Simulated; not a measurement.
# Cu₅Sn, relaxation

The input file (plane waves):

```yaml
crystal:
  lattice:
    - [0.0, 3.520283, 3.520283]
    - [3.520283, 0.0, 3.520283]
    - [3.520283, 3.520283, 0.0]
  atoms:
    - { symbol: Cu, position: [0.25, 0.25, 0.25] }
    - { symbol: Sn, position: [0.0, 0.0, 0.0] }
    - { symbol: Cu, position: [0.625, 0.625, 0.625] }
    - { symbol: Cu, position: [0.125, 0.625, 0.625] }
    - { symbol: Cu, position: [0.625, 0.625, 0.125] }
    - { symbol: Cu, position: [0.625, 0.125, 0.625] }
  symmetry: { tolerance: 0.0003 }
kpoints:
  mp_grid: { grid: [6, 6, 6], shift: [0, 0, 0] }
magnetization:
  noncollinear: true
  spin_orbit: true
scf:
  occupations: { method: fermi_dirac }
  lower_state_search: "off"
hamiltonian:
  pseudopotentials: { kind: paw_fr }
  xc: r2scan
basis:
  ecutwfc: 500
  fft_grid_basis: typed
relax:
  max_steps: 80
  f_tol: 0.03
output:
  forces: true
  stress: true
  eigenvalues: true
  bader: true
  populations: true
  elf: true
  write_potential: true
  volumetric_format: npy
  dos:
    e_range: [-12, 8]
    de: 0.05
    projected: { site_lists: { Cu: [Cu], Sn: [Sn] } }
    method: { smearing: { sigma: 0.1, scheme: gaussian } }
  write_density: true
checkpoint:
  read: saved_state
```

Launch command:

```bash
dft run input.yaml --threads 2 --pin off --max-ram 2560MiB --backend cpu --events-out ev --progress --plain --runs-dir out
```

Origin of the cell: a known structure type with other elements, at an estimated volume, so it need not be a known compound.

The smearing width isn't typed, so it takes its default of 0.1 eV.

The saved state is a converged single point of the same cell.

Steps:

| step | ΔF (meV/atom) | max force component (eV/Å) | SCF iterations | step was |
| --- | --- | --- | --- | --- |
| 1 | 0.0 | 0.081 | 9 | accepted |
| 2 | -0.2 | 0.049 | 9 | accepted |
| 3 | -0.3 | 0.000 | 9 | accepted |

Step 1, with forces in eV/Å:

```xyz
6
Lattice="0.000 3.520 3.520 3.520 0.000 3.520 3.520 3.520 0.000" Properties=species:S:1:pos:R:3:forces:R:3 pbc="T T T" step=1
Cu    1.760    1.760    1.760    0.000    0.000    0.000
Sn    0.000    0.000    0.000    0.000    0.000    0.000
Cu    4.400    4.400    4.400   -0.081   -0.081   -0.081
Cu    4.400    2.640    2.640   -0.081    0.081    0.081
Cu    2.640    2.640    4.400    0.081    0.081   -0.081
Cu    2.640    4.400    2.640    0.081   -0.081    0.081
```

Step 2, with forces in eV/Å:

```xyz
6
Lattice="0.000 3.520 3.520 3.520 0.000 3.520 3.520 3.520 0.000" Properties=species:S:1:pos:R:3:forces:R:3 pbc="T T T" step=2
Cu    1.760    1.760    1.760    0.000    0.000    0.000
Sn    0.000    0.000    0.000    0.000    0.000    0.000
Cu    4.399    4.399    4.399   -0.049   -0.049   -0.049
Cu    4.399    2.642    2.642   -0.049    0.049    0.049
Cu    2.642    2.642    4.399    0.049    0.049   -0.049
Cu    2.642    4.399    2.642    0.049   -0.049    0.049
```

Step 3, with forces in eV/Å:

```xyz
6
Lattice="0.000 3.520 3.520 3.520 0.000 3.520 3.520 3.520 0.000" Properties=species:S:1:pos:R:3:forces:R:3 pbc="T T T" step=3
Cu    1.760    1.760    1.760    0.000    0.000    0.000
Sn    0.000    0.000    0.000    0.000    0.000    0.000
Cu    4.396    4.396    4.396    0.000    0.000    0.000
Cu    4.396    2.644    2.644    0.000    0.000    0.000
Cu    2.644    2.644    4.396    0.000    0.000    0.000
Cu    2.644    4.396    2.644    0.000    0.000    0.000
```

| Property | Result |
| --- | --- |
| Free energy lowered by | 0.3 meV/atom |
| Final pressure | -8.75 GPa |
| Relaxation steps listed | 3 |
| Gap on the mesh | none (metal) |

Caveats: no moments, though an odd count or open d shells may carry them; the SCF threshold is looser than advised for a stress; the relaxation held the start's symmetry, so the end may be a saddle point.

The run took 500 s of wall time on 2 CPU thread(s) of a shared host, from a saved density.
